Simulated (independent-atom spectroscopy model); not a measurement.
# Photoelectron survey of SrSmAlO₄

Material: SrSmAlO₄, density 6.436 g/cm³ (from a DFT-relaxed cell). Simulated survey. Each area is atoms × Dirac-Hartree-Slater cross section × dipole angular factor (unpolarised light) × TPP-2M mean free path, with flat transmission and tabulated elemental binding energies, so there are no chemical shifts. The TPP-2M gap parameter is set to 0, which shortens the paths if the solid is an insulator. Listed are full shells bound by more than 14 eV, with kinetic energy above 150 eV and area above 1 % of the strongest (a doublet is listed only if both partners pass the cuts on binding and kinetic energy, and then whole if its stronger partner passes 1 %); Auger lines and the 2s levels of N, O and F are left out, and shallow levels are bands in real solids.

Input settings:

```yaml
task: "xps"
elements: ["Sr", "Sm", "Al", "O"]
counts: [1, 1, 1, 4]
density: 6.436   # g/cm^3
photon_energy: 1486.7   # eV
source_analyser_angle: 90   # deg
valence_electrons: 38
tpp_gap_parameter: 0.0   # eV
```

Conditions: photon energy 1486.7 eV, 90° between source and analyser.

```
binding energy (eV)  assignment  relative intensity
               20.1    Sr 4p3/2                 3.7
               21.3       Sm 5p                 5.5
               21.6    Sr 4p1/2                 1.9
               37.4       Sm 5s                 2.0
               38.9       Sr 4s                 2.2
               72.6       Al 2p                 3.3
              117.8       Al 2s                 5.5
              129.0       Sm 4d                59.1
              134.2    Sr 3d5/2                18.5
              136.0    Sr 3d3/2                12.7
              247.4    Sm 4p3/2                23.1
              265.6    Sm 4p1/2                10.6
              270.0    Sr 3p3/2                27.5
              280.3    Sr 3p1/2                14.0
              347.2       Sm 4s                 9.1
              358.7       Sr 3s                12.0
              532.0        O 1s                64.9
             1083.4    Sm 3d5/2               100.0
             1110.9    Sm 3d3/2                65.0
```
